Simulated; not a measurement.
**Calculated with an electronic-structure code: CsLuS$_{2}$, relaxation**

Input:

```yaml
crystal:
  lattice:
    - [1.994911, 3.455279, 0.0]
    - [-1.994911, 3.455279, 0.0]
    - [0.0, -2.30352, 7.610422]
  atoms:
    - { symbol: Lu, position: [0.5, 0.5, 0.5] }
    - { symbol: S, position: [0.2303, 0.2303, 0.6909] }
    - { symbol: S, position: [0.7697, 0.7697, 0.3091] }
    - { symbol: Cs, position: [0.0, 0.0, 0.0] }
  symmetry: { tolerance: 0.0003 }
kpoints:
  mp_grid: { grid: [6, 6, 6], shift: [0, 0, 0] }
magnetization:
  spin_polarized: false
scf:
  occupations: { method: cold, width: 0.1263 }
  lower_state_search: "off"
hamiltonian:
  pseudopotentials: { kind: paw }
  xc: pbesol
basis:
  ecutwfc: 420
  fft_grid_basis: typed
relax:
  max_steps: 40
  cell: { p_target: 0.0 }
output:
  forces: true
  stress: true
  eigenvalues: true
  bader: true
  populations: true
  elf: true
  write_potential: true
  volumetric_format: npy
  dos:
    e_range: [-12, 8]
    de: 0.05
    projected: { site_lists: { Cs: [Cs], Lu: [Lu], S: [S] } }
  write_density: true
checkpoint:
  read: saved_state
```

Launch command:

```bash
dft run input.yaml --threads 2 --pin off --max-ram 2560MiB --backend cpu --events-out ev --progress --plain --runs-dir out
```

Origin of the cell: a known structure type with other elements, at an estimated volume, so it need not be a known compound.

The saved state is a converged single point of the same cell.

Steps («new basis» is an SCF on plane waves selected anew at the same cell):

```csv
step,ΔF (meV/atom),max force component (eV/Å),P (GPa),volume (Å³),SCF iterations,step was
1,0.0,0.631,0.36,104.92,6,accepted
2,-9.8,0.646,1.19,106.80,8,accepted
3,-20.8,0.058,-0.16,107.02,7,accepted
4,-21.0,0.002,-0.02,106.97,5,accepted
5,-21.1,0.002,-0.01,106.97,7,new basis
```

Step 1, with forces in eV/Å:

```xyz
4
Lattice="1.995 3.455 0.000 -1.995 3.455 0.000 0.000 -2.304 7.610" Properties=species:S:1:pos:R:3:forces:R:3 pbc="T T T" step=1
Lu    0.000    2.304    3.805    0.000    0.000    0.000
S     0.000    0.000    5.258    0.000    0.000   -0.631
S     0.000    4.607    2.352    0.000    0.000    0.631
Cs    0.000    0.000    0.000    0.000    0.000    0.000
```

Step 2, with forces in eV/Å:

```xyz
4
Lattice="1.976 3.423 0.000 -1.976 3.423 0.000 0.000 -2.282 7.896" Properties=species:S:1:pos:R:3:forces:R:3 pbc="T T T" step=2
Lu    0.000    2.282    3.948    0.000    0.000    0.000
S     0.000    0.000    5.308    0.000    0.000    0.646
S     0.000    4.563    2.588    0.000    0.000   -0.646
Cs    0.000    0.000    0.000    0.000    0.000    0.000
```

Step 3, with forces in eV/Å:

```xyz
4
Lattice="1.973 3.417 0.000 -1.973 3.417 0.000 0.000 -2.278 7.937" Properties=species:S:1:pos:R:3:forces:R:3 pbc="T T T" step=3
Lu    0.000    2.278    3.968    0.000    0.000    0.000
S     0.000    0.000    5.410    0.000    0.000   -0.058
S     0.000    4.556    2.526    0.000    0.000    0.058
Cs    0.000    0.000    0.000    0.000    0.000    0.000
```

Step 5, with forces in eV/Å:

```xyz
4
Lattice="1.977 3.424 0.000 -1.977 3.424 0.000 0.000 -2.283 7.901" Properties=species:S:1:pos:R:3:forces:R:3 pbc="T T T" step=5
Lu    0.000    2.283    3.950    0.000    0.000    0.000
S     0.000    0.000    5.380    0.000    0.000    0.002
S     0.000    4.565    2.521    0.000    0.000   -0.002
Cs    0.000    0.000    0.000    0.000    0.000    0.000
```

| Quantity | Value |
| --- | --- |
| Free energy lowered by | 21.1 meV/atom |
| Volume change | 1.95 % |
| Final pressure | -0.01 GPa |
| Relaxation steps listed | 5 |

Caveats: no spin-orbit coupling, though heavy elements are present; the relaxation held the start's symmetry, so the end may be a saddle point.

The run took 35 s on 2 threads of Arm Neoverse V1, on a shared host, peak memory 0.47 GiB, from a saved density.
